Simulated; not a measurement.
Question: HfBrN in space group Pmmn (No. 59; Hf on 2b, Br on 2a, N on 2a) is relaxed with PBE (plane waves, PAW). What lattice parameters of the conventional cell result?

Answer: a = 3.583 Å, b = 4.142 Å, c = 9.781 Å.

Question: Give the free coordinates with the occupied sites.

Answer: In one choice of origin and axes:

| atom | site | symmetry | x | y | z |
|---|---|---|---|---|---|
| Hf | 2b | mm2 | 0.5000 | 0.0000 | 0.0881 |
| Br | 2a | mm2 | 0.0000 | 0.0000 | 0.3021 |
| N | 2a | mm2 | 0.0000 | 0.0000 | 0.9685 |

Question: Is it a metal or does it have a gap at this level?

Answer: A gap of 2.10 eV.

The first step of the workflow began from a Materials Project structure, measured or hypothetical; the Crystallography Open Database files this formula in space group No. 59, but the cells were not matched. Whether it is the stable phase at ambient conditions was not checked. The PBE relaxation kept the symmetry of its start; whether a distortion lowers the energy is not shown. No spin polarisation was allowed. A crystal of weakly bound layers computed without a dispersion correction: the cell and the soft elastic constants depend strongly on that. Scalar-relativistic: spin–orbit coupling is off unless named, which matters more the heavier the elements.

Potentials: the later of the program's two PAW sets.
